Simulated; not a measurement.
Total density of states per atom from DFT-PBEsol with PAW potentials, in 0.25 eV bins, energy from the Fermi level:

```
E (eV) | states/eV/atom
    -7.85 | # 0.05
    -7.60 | # 0.07
    -7.35 | ## 0.14
    -7.10 | ##### 0.28
    -6.85 | ###### 0.37
    -6.60 | ####### 0.46
    -6.35 | ############ 0.74
    -6.10 | ############### 0.90
    -5.85 | ########### 0.70
    -5.60 | ############### 0.93
    -5.35 | ################## 1.09
    -5.10 | ################## 1.13
    -4.85 | ################## 1.13
    -4.60 | #################### 1.26
    -4.35 | ######################## 1.50
    -4.10 | ################ 1.01
    -3.85 | ############### 0.93
    -3.60 | ##################### 1.29
    -3.35 | ################### 1.17
    -3.10 | ############### 0.92
    -2.85 | ################ 0.99
    -2.60 | ######################## 1.46
    -2.35 | ###################### 1.38
    -2.10 | ############################## 1.84
    -1.85 | ######################## 1.50
    -1.60 | ################# 1.03
    -1.35 | ############# 0.79
    -1.10 | ############ 0.76
    -0.85 | ############## 0.88
    -0.60 | ######### 0.55
    -0.35 | ###### 0.38
    -0.10 | ###### 0.36
     0.15 | ####### 0.43
     0.40 | ######## 0.47
     0.65 | ############ 0.71
     0.90 | ########### 0.68
     1.15 | ######### 0.55
     1.40 | ######## 0.49
     1.65 | ####### 0.45
     1.90 | ####### 0.42
     2.15 | ####### 0.41
     2.40 | ####### 0.41
     2.65 | ####### 0.40
     2.90 | ####### 0.43
     3.15 | ####### 0.43
     3.40 | ##### 0.29
     3.65 | #### 0.25
     3.90 | #### 0.26
     4.15 | #### 0.27
     4.40 | #### 0.27
     4.65 | ##### 0.30
```

Task: Pick the material that matches.
A. GaPt, P2_13 (Ga on 4a, Pt on 4a)
B. TePt, Pmma (Pt on 2e, Te on 2f)
C. TeMo, rock salt
D. Te, diamond

Result: B, TePt, Pmma (Pt on 2e, Te on 2f). Within 0.5 eV of the Fermi level: Te 5p 50 %, Pt 5d 33 %, Pt 6s 8 %, outside the projected shells 5 %. Projections are on Löwdin-orthogonalised atomic valence shells; empty p or d shells of many metals are not among them.

The start of the workflow was typed in or built on a structure type; neither database checked (COD, Materials Project) lists it. COD files the formula under space group No. 166, 194. Whether it is the stable phase at ambient conditions was not checked. Symmetry was held in the PBEsol relaxation; its stability against distortions is not shown here. The run is not spin-polarised. The volume moved by 16 % from the start of the relaxation. Scalar-relativistic: spin–orbit coupling is off unless named, which matters more the heavier the elements.

Potentials: the earlier of the program's two PAW sets. The files were generated under PBE; for other functionals the program regenerates the frozen cores, and for LDA and PBEsol the local potential too.
